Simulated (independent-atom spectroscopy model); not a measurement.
**X-ray reflectivity of SrTiO₃ / VO₂ / Sc / GaAs**

Simulated: specular X-ray reflectivity by Parratt recursion with Névot-Croce roughness and Henke factors; no beam divergence or background; θ is the grazing angle of incidence, not 2θ. Photon energy 6930.3 eV; layers from the top.

| layer | density (g/cm³) | thickness (nm) | roughness of its top (nm) |
| --- | --- | --- | --- |
| SrTiO₃ | 4.92 | 10.3 | 0.65 |
| VO₂ | 4.11 | 2.94 | 0.39 |
| Sc | 2.9 | 2.58 | 0.83 |
| GaAs | 5.32 | substrate | 0.61 |

(θ (°), log₁₀ R): (0.100, -0.02), (0.150, -0.02), (0.200, -0.04), (0.250, -0.05), (0.300, -0.09), (0.350, -0.37), (0.400, -0.67), (0.450, -0.88), (0.500, -1.35), (0.550, -2.25), (0.600, -2.54), (0.650, -2.05), (0.700, -1.99), (0.750, -2.15), (0.800, -2.54), (0.850, -3.19), (0.900, -3.32), (0.950, -2.98), (1.000, -2.89), (1.050, -3.02), (1.100, -3.38), (1.150, -4.06), (1.200, -4.08), (1.250, -3.62), (1.300, -3.46), (1.350, -3.51), (1.400, -3.75), (1.450, -4.22), (1.500, -5.13), (1.550, -4.81), (1.600, -4.37), (1.650, -4.26), (1.700, -4.35), (1.750, -4.58), (1.800, -4.90), (1.850, -5.08), (1.900, -5.05), (1.950, -5.07), (2.000, -5.26), (2.050, -5.68)

The reflectivity stays below one half from 0.35° on. Away from its ends the grid shows 5 minima deeper than 0.02 in log₁₀ R, and log₁₀ R is -5.7 at 2.05°.
